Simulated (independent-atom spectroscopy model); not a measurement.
**Ca₃Mn₄BiO₁₂: electron backscattering and penetration**

Material: Ca₃Mn₄BiO₁₂, density 5.405 g/cm³ (from a DFT-relaxed cell). Monte Carlo simulation with 6000 electron tracks, free-atom Dirac elastic cross sections and the Joy-Luo stopping power; no straggling, secondaries or channelling.

Beam tilt 30° from the normal.

```tsv
beam (keV)	backscatter coefficient	mean exit energy / beam energy	depth holding 99 % of tracks (nm)	median deposition depth (nm)	radius holding 90 % of exits (nm)
15	0.32	0.70	1000	310	590
20	0.33	0.71	1600	500	960
25	0.34	0.71	2400	710	1400
```

Run: 1.8 s of CPU time on 1 thread of Intel(R) Xeon(R) Processor @ 2.60GHz (shared host), peak memory 0.87 GiB.
